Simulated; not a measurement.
### Question
Each is relaxed and computed with DFT-r²SCAN with PAW potentials. Which is the only metal?
(A) LiH, rock salt
(B) LiNbO3, R-3 (Li on 6c, Nb on 6c, O on 18f)
(C) SiC, 6H polytype
(D) LiC6, Cmmm (C on 4i, C on 4i, C on 4i, Li on 2c)

### Answer
D, LiC6, Cmmm (C on 4i, C on 4i, C on 4i, Li on 2c). LiC6: metal; LiNbO3: gap 4.42 eV; SiC: gap 2.39 eV (indirect); LiH: gap 3.63 eV (direct). Typed or built starts, not in the databases checked: LiC6, Cmmm (C on 4i, C on 4i, C on 4i, Li on 2c). Not the usual ambient phase: LiNbO3, R-3 (Li on 6c, Nb on 6c, O on 18f); LiC6, Cmmm (a hypothetical cell; the known compound is P6/mmm). All cells were relaxed under the symmetry of their starts (and spin orders); stability against distortions was not tested throughout. Rows with no word on spin ran without spin polarisation. Scalar-relativistic: spin–orbit coupling is off unless named, which matters more the heavier the elements.

Potentials: the later of the program's two PAW sets.
